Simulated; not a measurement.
## KTl3Ge, settings compared

Input:

```yaml
crystal:
  lattice:
    - [8.169403, 0.0, 0.0]
    - [0.0, 7.098626, 0.0]
    - [-1.668806, 0.0, 5.692125]
  atoms:
    - { symbol: Ge, position: [0.1205, 0.25, 0.0738] }
    - { symbol: Ge, position: [0.8795, 0.75, 0.9262] }
    - { symbol: Tl, position: [0.1256, 0.25, 0.6761] }
    - { symbol: Tl, position: [0.8744, 0.75, 0.3239] }
    - { symbol: Tl, position: [0.3233, 0.0062, 0.1878] }
    - { symbol: Tl, position: [0.6767, 0.5062, 0.8122] }
    - { symbol: Tl, position: [0.6767, 0.9938, 0.8122] }
    - { symbol: Tl, position: [0.3233, 0.4938, 0.1878] }
    - { symbol: K, position: [0.7057, 0.25, 0.3257] }
    - { symbol: K, position: [0.2943, 0.75, 0.6743] }
  symmetry: { tolerance: 0.0003 }
kpoints:
  mp_grid: { grid: [3, 3, 3], shift: [0, 0, 0] }
magnetization:
  spin_polarized: false
scf:
  occupations: { method: fermi_dirac }
hamiltonian:
  pseudopotentials: { kind: paw }
  xc: pbe
basis:
  ecutwfc: 420
output:
  forces: true
  stress: true
  eigenvalues: true
```

The command:

```bash
dft run input.yaml --threads 1 --pin off --max-ram 2560MiB --backend cpu --events-out ev --progress --plain --runs-dir out
```

Origin of the cell: a known structure type with other elements, at an estimated volume, so it need not be a known compound.

The smearing width isn't typed, so it takes its default of 0.1 eV.

Output of this run (shortened):

```
Pseudopotentials: kind: paw
Pseudopotential: Ge, paw, valence charge 14, recommended cutoff 420 eV (normal), Ge.paw
Pseudopotential: Tl, paw, valence charge 13, recommended cutoff 420 eV (normal), Tl.paw
Pseudopotential: K, paw, valence charge 9, recommended cutoff 420 eV (normal), K.paw
Functional definition: PBE
  exchange = pbe_x(kappa = kappa, mu = beta*pi^2/3)
  correlation = pbe_c(beta = beta)
Crystal: 10 atoms, lattice volume = 330.095 Å³
Basis set: ecut = 420 eV, 6443 PW (Γ), exchange–correlation on 120×96×80 points (8 copies of the dense FFT grid, shifted against one another)
Bands: 75, of which v1, the nominal top of the filled ones, is band 62 counted from 1 (61 counted from 0)
Symmetry: 4 space group operations
Space group: P21/m (ITA 11), of the structure as read, at distance tolerance 2.1e-3 Å
[… 7 lines left out …]
Initial density: superposition of atomic densities (neutral atoms: chi_scale 0, normalization atom), corrected by the library's trained network
Functional: x = pbe(κ = 0.804, μ = 0.219515), c = pbe(β = 0.066725)
SCF iter   1: F=—  HF=-80323.779726 eV  Δρ=2.80e-3  dr2=6.02e-2  defer=1
SCF iter   2: F=—  HF=-80323.774941 eV  Δρ=1.66e-3  dr2=2.13e-2  defer=1
SCF iter   3: F=—  HF=-80323.771862 eV  Δρ=4.84e-4  dr2=1.79e-3  defer=1
SCF iter   4: F=—  HF=-80323.771726 eV  Δρ=2.55e-4  dr2=5.45e-4  defer=1
SCF iter   5: F=—  HF=-80323.771689 eV  Δρ=9.11e-5  dr2=8.07e-5  defer=1
SCF iter   6: F=—  HF=-80323.771863 eV  Δρ=3.34e-5  dr2=1.05e-5  defer=1
SCF iter   7: F=—  HF=-80323.771863 eV  Δρ=1.20e-5  dr2=1.50e-6  defer=1
SCF iter   8: F=—  HF=-80323.771863 eV  Δρ=4.28e-6  dr2=1.76e-7  defer=1
SCF iter   9: F=-80323.771863 eV  HF=-80323.771863 eV  Δρ=1.86e-6  dr2=2.89e-8
SCF 1 converged in 9 iterations: F = -80323.771863 eV  dr2 = 2.89e-8
SCF converged after 9 iterations
Free energy (F): -80323.771863 eV
Harris-Foulkes:  -80323.771863 eV  (|F-HF|=1.83e-9)
Internal energy: -80323.547534 eV  (E = F + TS)
E sigma→0 (E₀):  -80323.659699 eV
Entropy (-TS):   -0.224329 eV (-22.433 meV/atom)
Fermi energy:    7.237009 eV
--- Per-component energies (eV) ---
  E_band       = -732.297504
  E_kinetic    = 2744.172092
  E_local      = -13886.071909  (includes V_loc(G=0)·N_el)
  E_nonlocal   = 2762.570775
  E_hartree    = 5637.032211
  E_xc         = -1809.050235
  E_vxc        = -1315.956743  (∫ρ·V_xc dr)
  E_paw        = -66583.544690  (= ΣΔE_a)
  E_vpaw       = -2311.073827  (= ΣTr[D̂ρ^β])
  E_aug_tail   = 0.000786  (compensation charges beyond the density's cutoff)
  E_ewald      = -9188.656564
  E_smearing   = -0.224329  (= −TS)
  Σ components = -80323.771863   (vs F -80323.771863, Δ=0.00e0)
--- Forces (eV/Å), atoms counted from 1 ---
  atom   1  Ge    -5.424620    -0.000000     1.277706
  atom   2  Ge     5.424620     0.000000    -1.277706
  atom   3  Tl     0.699889     0.000000    -3.737532
[… 2 lines left out …]
  atom   6  Tl    -2.118162    -3.202270    -1.218398
  atom   7  Tl    -2.118162     3.202270    -1.218398
  atom   8  Tl     2.118162     3.202270     1.218398
  atom   9  K      0.242022    -0.000000    -0.045346
  atom  10  K     -0.242022     0.000000     0.045346
  max |Σ_I F_I| component: 8.88e-16 eV/Å
--- Stress (GPa, compression-positive) ---
        6.398352       0.000000       1.393349
        0.000000      10.143823      -0.000000
        1.393350      -0.000000      10.110456
  P = ⅓ Tr σ = 8.8842 GPa (88.842 kbar)
```

The same input was run again with these changes:

1. `scf.occupations.method` fermi_dirac → tetrahedron; `scf.initial_density.chi_scale` default → 0.3
2. `total_charge` default → -1; `accuracy` default → medium; `basis.ecutrho_ratio` default → 9
3. `scf.occupations.method` fermi_dirac → tetrahedron_uncorrected; `hamiltonian.dispersion` default → d4
4. `kpoints.mp_grid.kspacing` default → 0.3; `scf.max_iter` default → 80

```json
{"run": "base", "end": "converged", "SCF iterations": "9", "P (GPa)": "8.88", "max force component (eV/Å)": "5.425", "gap on mesh (eV)": "none", "moment (μB)": "–", "ΔE(σ→0) (meV/atom)": "0"}
{"run": "1", "end": "converged", "SCF iterations": "12", "P (GPa)": "8.79", "max force component (eV/Å)": "5.439", "gap on mesh (eV)": "none", "moment (μB)": "–", "ΔE(σ→0) (meV/atom)": "1.01"}
{"run": "2", "end": "converged", "SCF iterations": "10", "P (GPa)": "–", "max force component (eV/Å)": "5.449", "gap on mesh (eV)": "none", "moment (μB)": "–", "ΔE(σ→0) (meV/atom)": "–"}
{"run": "3", "end": "converged", "SCF iterations": "9", "P (GPa)": "7.75", "max force component (eV/Å)": "5.421", "gap on mesh (eV)": "none", "moment (μB)": "–", "ΔE(σ→0) (meV/atom)": "–"}
{"run": "4", "end": "input refused", "SCF iterations": "0", "P (GPa)": "–", "max force component (eV/Å)": "–", "gap on mesh (eV)": "–", "moment (μB)": "–", "ΔE(σ→0) (meV/atom)": "–"}
```

Energies are compared only where functional, datasets, charge and starting cell are the same.

Caveats of the base run: no spin-orbit coupling, though heavy elements are present; the given cell is far from equilibrium, with atoms too close or a volume far off; the k mesh is coarse if the cell is a metal.

Run 1: forces and stress under tetrahedra may miss the slope of the energy.
Run 2: charged cell with a uniform background, whose pressure depends on convention; no moments, though an odd count or open d shells may carry them.

The base run ran for 8.8 s on 1 thread of Intel(R) Xeon(R) 6975P-C (Granite Rapids), on a shared host, peak memory 0.66 GiB, from the program's own first density.
